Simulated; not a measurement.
NbC$_{2}$ (MoSi2 or CaC2 type), relaxed and computed with several functionals (plane waves, PAW).

| functional | a (Å) | c (Å) | V (Å³/atom) | ΔH_f (eV/atom) | B₀ by P(V) fit (GPa) |
|---|---|---|---|---|---|
| PBEsol | 3.157 | 5.861 | 9.74 | 0.41 | 247 |
| PBE | 3.199 | 5.889 | 10.05 | 0.47 | 220 |
| r²SCAN | ___ | ___ | ___ | ___ | ___ |

Question: Complete the blanks.

Answer: 
- r²SCAN, a (Å): 3.204
- r²SCAN, c (Å): 5.874
- r²SCAN, V (Å³/atom): 10.05
- r²SCAN, ΔH_f (eV/atom): 0.42
- r²SCAN, B₀ by P(V) fit (GPa): 225

Typed or built starts, not in the databases checked: NbC2, MoSi2 or CaC2 type. All cells were relaxed under the symmetry of their starts (and spin orders); stability against distortions was not tested throughout. Rows with no word on spin ran without spin polarisation. Spin–orbit coupling is left out wherever it is not named.

Potentials: the earlier of the program's two PAW sets. The files were generated under PBE; for other functionals the program regenerates the frozen cores, and for LDA and PBEsol the local potential too.

The program is a plane-wave DFT code.

Formation energies count from the lowest solids of the elements computed at the same level, not from gases.
